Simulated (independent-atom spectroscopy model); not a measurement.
Model calculation of the refractive index n = 1 − δ + i β from Henke atomic scattering factors, independent atoms; the tables cover 30 eV to 30 keV.

The intended calculation: GaFeBi₂O₆, density 8.026 g/cm³, photon energy 2293.2 eV.

Problem. This was typed. What does the program do?

```yaml
formula: GaFeBi2O6
density: 8.026   # g/cm3
photon_energy: 5   # eV
```

Solution. It refuses the input: photon energy outside the tables. The typed 5 eV is below 30 eV. The sound input gives δ = 2.124e-04 and β = 3.627e-05.
